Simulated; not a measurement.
The relaxed structure here is a generated cell of TiC: the first start was made by placing the elements on the sites of a structure type, and the end was not matched to a known phase here, so it may be hypothetical. Known forms of TiC include space group No. 225.

A relaxed structure of TiC. These are PBE (plane waves to 420 eV, PAW, scalar-relativistic) values and carry that method's errors.

```
CELL_PARAMETERS angstrom
      2.71078     0.00000     0.00000
      0.00000     2.71078     0.00000
      0.00000     0.00000     2.71078
ATOMIC_POSITIONS crystal
  C  0.00000 0.00000 0.00000
  Ti 0.50000 0.50000 0.50000
```

**Question.** Determine the symmetry and give the standard cell with its independent sites.

**Answer.** Space group Pm-3m (No. 221); a = b = c = 2.7108 Å, α = β = γ = 90.00°

| atom | site | symmetry | x | y | z |
|---|---|---|---|---|---|
| C | 1a | m-3m | 0.0000 | 0.0000 | 0.0000 |
| Ti | 1b | m-3m | 0.5000 | 0.5000 | 0.5000 |

This is the CsCl type.

**Question.** Give the shortest distances between elements (the closest pairs, up to four, under 3.6 Å).

**Answer.** C–Ti 2.35 Å; Ti–Ti 2.71 Å; C–C 2.71 Å.

- Volume per atom: 9.96 Å³
- Band gap: zero (metallic)
- Density of states at the Fermi level: about 1.6 states/eV/atom (0.05 eV Fermi–Dirac broadening, 17×17×17 k-mesh)

No spin polarisation in the result. A magnetic state may lie lower.

The run could not lose the symmetry of its start, so the end can be a saddle point.
